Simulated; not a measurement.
BiOCl in the PbFCl-type structure was relaxed with 3 functionals, cell and atoms free, the symmetry of the start kept (meshes: PBE-D3(BJ) 6×6×4, r2SCAN+rVV10 6×6×4, PBE-D4 6×6×4). Spin-unpolarised throughout. Whether this structure exists isn't addressed.

The PBE-D4 result:
```
CELL_PARAMETERS angstrom
3.90600 0.00000 0.00000
0.00000 3.90600 0.00000
0.00000 0.00000 7.35226
ATOMIC_POSITIONS crystal
O 0.50000 0.50000 0.00000
O 0.00000 0.00000 0.00000
Bi 0.50000 0.00000 0.82741
Bi 0.00000 0.50000 0.17259
Cl 0.50000 0.00000 0.35362
Cl 0.00000 0.50000 0.64638
```

It is tetragonal, P4/nmm (No. 129); a = 3.906 Å, c = 7.352 Å in the conventional setting, 18.70 Å³ an atom. O is surrounded by 4 Bi at 2.33 Å; Bi is surrounded by 4 O at 2.33 Å and 4 Cl at 3.07 Å; Cl is surrounded by 4 Bi at 3.07 Å.

Question: How does the cell change with PBE-D3(BJ)?

Answer: a = 3.907 Å, c = 7.345 Å; the volume differs by -0.1 % from PBE-D4's. O is surrounded by 4 Bi at 2.33 Å; Bi is surrounded by 4 O at 2.33 Å and 4 Cl at 3.07 Å; Cl is surrounded by 4 Bi at 3.07 Å.

Question: How does the cell change with r2SCAN+rVV10?

Answer: a = 3.887 Å, c = 7.375 Å; the volume differs by -0.7 % from PBE-D4's. 

Wall-clock times with 6 atoms in the input: PBE band structure, 3.7 s; PBE-D4 relaxation, 8.4 s; PBE-D3(BJ) relaxation, 14 s; r2SCAN+rVV10 relaxation, 36 s. They ran on 4 threads of Arm Neoverse V1. The times give a sense of scale, and aren't a controlled comparison. The hosts were shared, so the times are rough. The program was a development build.
